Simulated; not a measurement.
Layered γ-graphyne (flat sheets of carbon hexagons joined by C≡C links, stacked ABC; space group R-3m, No. 166; C on 18f, C on 18f) at seven volumes, r²SCAN+D4 (plane waves, PAW), shape and atoms relaxed at each. One row is withheld.

| V (Å³/atom) | P (GPa) |
|---|---|
| 10.307 | ? |
| 10.646 | 2.06 |
| 10.986 | 0.84 |
| 11.326 | 0.00 |
| 11.666 | -0.59 |
| 12.006 | -1.00 |
| 12.345 | -1.26 |

Problem. Fit the shown pressures and predict the withheld one.

Solution. P = (3/2)B₀(x^(7/2) − x^(5/2))[1 + (3/4)(B′ − 4)(x − 1)] with x = (V₀/V)^(2/3). Least squares on the six rows gives V₀ = 11.326 Å³/atom, B₀ = 24.1 GPa, B′ = 10.78. At V = 10.307, x = 1.0649 and P = 3.65 GPa. The run itself gave 3.63 GPa.

The starting cell was built by geometry, not taken from a measured structure. It is neither graphite (also not the rhombohedral form, which shares the space group) nor diamond. The cell was relaxed with r²SCAN+D4 under the symmetry of its start; whether a distortion lowers the energy is not shown.

Potentials: the earlier of the program's two PAW sets.
